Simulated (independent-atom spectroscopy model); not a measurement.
X-ray reflectivity of Fe / Al / TiSi₂ / Si

Calculated: specular X-ray reflectivity by Parratt recursion with Névot-Croce roughness and Henke factors; no beam divergence or background; θ is the grazing angle of incidence, not 2θ. Photon energy 8047.8 eV; layers from the top.

```tsv
layer	density (g/cm³)	thickness (nm)	roughness of its top (nm)
Fe	6.77	17.6	0.54
Al	2.56	54.3	0.39
TiSi₂	3.53	16.6	0.55
Si	2.33	substrate	0.17
```

```
θ (°)  log₁₀ R
 0.06    -0.02
 0.07    -0.02
 0.08    -0.03
 0.09    -0.03
  0.1    -0.03
 0.11    -0.04
 0.12    -0.04
 0.13    -0.04
 0.14    -0.05
 0.15    -0.05
 0.16    -0.06
 0.17    -0.06
 0.18    -0.07
 0.19    -0.07
  0.2    -0.08
 0.21    -0.08
 0.22    -0.09
 0.23    -0.10
 0.24    -0.10
 0.25    -0.11
 0.26    -0.13
 0.27    -0.13
 0.28    -0.15
 0.29    -0.17
  0.3    -0.18
 0.31    -0.19
 0.32    -0.22
 0.33    -0.26
 0.34    -0.29
 0.35    -0.33
 0.36    -0.39
 0.37    -0.48
 0.38    -0.57
 0.39    -0.70
  0.4    -0.87
 0.41    -1.02
 0.42    -1.18
 0.43    -1.46
 0.44    -1.63
 0.45    -1.44
 0.46    -1.36
 0.47    -1.44
 0.48    -1.46
 0.49    -1.31
  0.5    -1.23
 0.51    -1.28
 0.52    -1.42
 0.53    -1.50
 0.54    -1.49
 0.55    -1.52
```

The reflectivity stays below one half from 0.35° on. Away from its ends the grid shows 2 minima deeper than 0.02 in log₁₀ R, and log₁₀ R is -1.5 at 0.55°.
